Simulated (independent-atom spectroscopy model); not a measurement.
X-ray reflectivity of WSe₂ / Al₂O₃

Model calculation of the specular X-ray reflectivity by Parratt recursion with Névot-Croce roughness and Henke factors; no beam divergence or background; θ is the grazing angle of incidence, not 2θ. Photon energy 8047.8 eV; layers from the top.

```tsv
layer	density (g/cm³)	thickness (nm)	roughness of its top (nm)
WSe₂	8.58	3.19	0.73
Al₂O₃	3.95	substrate	0.53
```

(θ (°), log₁₀ R): (0.100, -0.01), (0.150, -0.02), (0.200, -0.03), (0.250, -0.05), (0.300, -0.40), (0.350, -0.78), (0.400, -1.02), (0.450, -1.21), (0.500, -1.38), (0.550, -1.54), (0.600, -1.69), (0.650, -1.84), (0.700, -1.99), (0.750, -2.15), (0.800, -2.30), (0.850, -2.46), (0.900, -2.62), (0.950, -2.80), (1.000, -2.98), (1.050, -3.17), (1.100, -3.38), (1.150, -3.60), (1.200, -3.85), (1.250, -4.12), (1.300, -4.44), (1.350, -4.81), (1.400, -5.23), (1.450, -5.59), (1.500, -5.57), (1.550, -5.37), (1.600, -5.22), (1.650, -5.12), (1.700, -5.07), (1.750, -5.05), (1.800, -5.06), (1.850, -5.09), (1.900, -5.14), (1.950, -5.20), (2.000, -5.28), (2.050, -5.37)

The reflectivity stays below one half from 0.3° on. Away from its ends the grid shows 1 minimum deeper than 0.02 in log₁₀ R, and log₁₀ R is -5.4 at 2.05°.
